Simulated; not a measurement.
The start is a relaxed MgB2 cell displaced along its unstable phonon at q = Γ (248i cm⁻¹), largest move 0.15 Å. Cell shape, volume and atoms are optimised at zero target pressure with PBE (plane waves to 420 eV, PAW, scalar-relativistic). First-step values are on the input's coarse k-mesh.

Input (later rounds restart from its end on a renewed k-mesh):
Input:
```yaml
crystal:
  lattice:
    - [3.100632152, 0, 0]
    - [-1.550316076, 2.6852262114, 0]
    - [0, 0, 8.064290938]
  atoms:
    - { symbol: B, position: [0.3054027256, 0.6108054512, 0.1183557278] }
    - { symbol: B, position: [0.6387360589, 0.2774721179, 0.1183557278] }
    - { symbol: B, position: [0.6945972744, 0.3891945488, 0.8816442722] }
    - { symbol: B, position: [0.3612639411, 0.7225278821, 0.8816442722] }
    - { symbol: Mg, position: [-0.0101487442, -0.0202974885, 0.3176858477] }
    - { symbol: Mg, position: [0.0101487442, 0.0202974885, 0.6823141523] }
basis: { ecutwfc: 420, ecutrho_ratio: 4, xc_grid: 2, fft_grid_basis: typed }
kpoints: { mp_grid: { grid: [12, 12, 4] } }
hamiltonian:
  xc: pbe
  dispersion: none
  pseudopotentials: { kind: paw }
scf: { occupations: { method: fermi_dirac, width: 0.05 } }
relax: { f_tol: 0.01, max_steps: 100, cell: { stress_tol: 0.02 } }
output: { forces: true, stress: true }
```

Q: What is the largest force in the starting geometry, and on which atom (counted from 1)?

A: 0.56 eV/Å, on B2, B4 (atoms numbered as listed).

Q: How much energy is released per atom?

A: 0.17 eV/atom.

Q: How do the shortest distances between atoms change?

A: The closest pairs of elements (up to four, under 3.6 Å), start → end: B–B 1.79 → 1.77 Å; B–Mg 2.34 → 2.42 Å; Mg–Mg 2.94 → 3.05 Å.

Q: Write out the relaxed structure.

A: 
```cif
data_B8Mg4
_chemical_formula_sum 'B8 Mg4'
_space_group_name_H-M_alt 'C2/m'
_space_group_IT_number 12
_space_group_name_Hall '-C 2y'
_cell_length_a 5.50972
_cell_length_b 3.05463
_cell_length_c 7.61692
_cell_angle_alpha 90.000
_cell_angle_beta 97.982
_cell_angle_gamma 90.000
loop_
_atom_site_label
_atom_site_type_symbol
_atom_site_symmetry_multiplicity
_atom_site_Wyckoff_symbol
_atom_site_fract_x
_atom_site_fract_y
_atom_site_fract_z
_atom_site_occupancy
B1 B 4 i 0.25516 0.50000 0.10156 1
B2 B 4 i 0.43554 0.00000 0.10728 1
Mg1 Mg 4 i 0.12797 0.00000 0.33099 1
```
(The calculation used a cell of 6 atoms; values per cell refer to that cell.)

Final values are on a 17×17×6 k-mesh of the relaxed cell. No spin polarisation in the result.

The run could not lose the symmetry of its start: the end is stationary, and may be a saddle point rather than a minimum.

Of the parent cell (P6/mmm (No. 191)): The first start was generated by placing the elements on the sites of a structure type. A measured structure of MgB2 has the same space group, P6/mmm (No. 191); the sites were not compared with it.

The relaxed structure here is a generated cell of MgB2: the first start was made by placing the elements on the sites of a structure type, and the end was not matched to a known phase here, so it may be hypothetical. Known forms of MgB2 include space group No. 191.
